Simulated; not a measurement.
A starting guess for YPd₃:

```xyz
4
Lattice="4.0730 0.0000 0.0000 0.0000 4.0730 0.0000 0.0000 0.0000 4.0730" Properties=species:S:1:pos:R:3 pbc="T T T"
Y      0.0000     0.0000     0.0000
Pd     0.0000     2.0365     2.0365
Pd     2.0365     0.0000     2.0365
Pd     2.0365     2.0365     0.0000
```

Question: What pressure does r²SCAN (plane waves, PAW) find here?

Answer: 2.2 GPa.

Question: Cell and atoms are relaxed under the start's symmetry. What changes?

Answer: The volume grows by 1.6 % and the energy changes by -2 meV/atom; space group Pm-3m. Structure at the end of this first relaxation, on a coarse k-mesh:
```xyz
4
Lattice="4.0941 0.0000 0.0000 0.0000 4.0941 0.0000 0.0000 0.0000 4.0941" Properties=species:S:1:pos:R:3 pbc="T T T"
Y      0.0000     0.0000     0.0000
Pd     0.0000     2.0470     2.0470
Pd     2.0470     0.0000     2.0470
Pd     2.0470     2.0470     0.0000
```

The workflow started from an entry of the Crystallography Open Database (COD). Its standing as an ambient phase is unchecked. The r²SCAN relaxation kept the symmetry of its start; whether a distortion lowers the energy is not shown. The run is not spin-polarised.

Potentials: the later of the program's two PAW sets.
